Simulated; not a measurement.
Level of theory: DFT PBE, scalar-relativistic, plane waves, PAW.

Settings: cutoff 420 eV, Γ-centred mesh 8×8×8 on the computed 4-atom cell, Gaussian smearing of 0.10 eV; no spin polarisation.

```
Ca Hg
1.0
     5.10018    0.00000    0.00000
     0.00000    5.10018    0.00000
     0.00000    0.00000    5.10018
Ca Hg
3 1
Direct
  0.50000 0.00000 0.00000
  0.00000 0.00000 0.50000
  0.98912 0.46427 0.06333
  0.50000 0.50000 0.50000
```

Task: Is this geometry at equilibrium? Which atom feels the largest force?

Result: It isn't. Atom 3 (Ca) feels (0.10, 0.85, -0.59) eV/Å, 1.037 eV/Å in size.

Task: Give all forces and the stress.

Result:
| atom | Fx | Fy | Fz |
| --- | --- | --- | --- |
| Ca1 | -0.112 | -0.362 | -0.101 |
| Ca2 | 0.022 | -0.414 | 0.674 |
| Ca3 | 0.104 | 0.850 | -0.585 |
| Hg4 | -0.014 | -0.075 | 0.012 |
Stress (GPa, compression positive):
```
 0.12  0.04  0.03
 0.04  0.44 -0.30
 0.03 -0.30  0.28
```

Spin–orbit coupling is left out, which can shift energies with elements as heavy as these.

Run time: the PBE single point behind this (4 atoms in its input) took 78 s (wall time) on one thread (processor not recorded). The program was a development build.
